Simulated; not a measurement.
PtS (P4_2/mmc), relaxed with PBE (plane waves, PAW): a = b = 3.532 Å, c = 6.111 Å, α = β = γ = 90.00°.

* **gap (eV)**: 0.42
* **ΔH_f (eV/atom)**: -0.44

Question: The same phase is relaxed and computed with PBEsol in the same code. What are the cell and these values now?

Answer: a = 3.475 Å, b = 3.475 Å, c = 6.067 Å, α = 90.00°, β = 90.00°, γ = 90.00°.

gap (eV): 0.52
ΔH_f (eV/atom): -0.46

Standing as an ambient phase not checked: PtS, P4_2/mmc (Pt on 2c, S on 2e). All cells were relaxed under the symmetry of their starts (and spin orders); stability against distortions was not tested throughout. Rows with no word on spin ran without spin polarisation. Scalar-relativistic: spin–orbit coupling is off unless named, which matters more the heavier the elements.

Potentials: the later of the program's two PAW sets.

The program is a plane-wave DFT code.

Formation energies count from the lowest solids of the elements computed at the same level, not from gases.
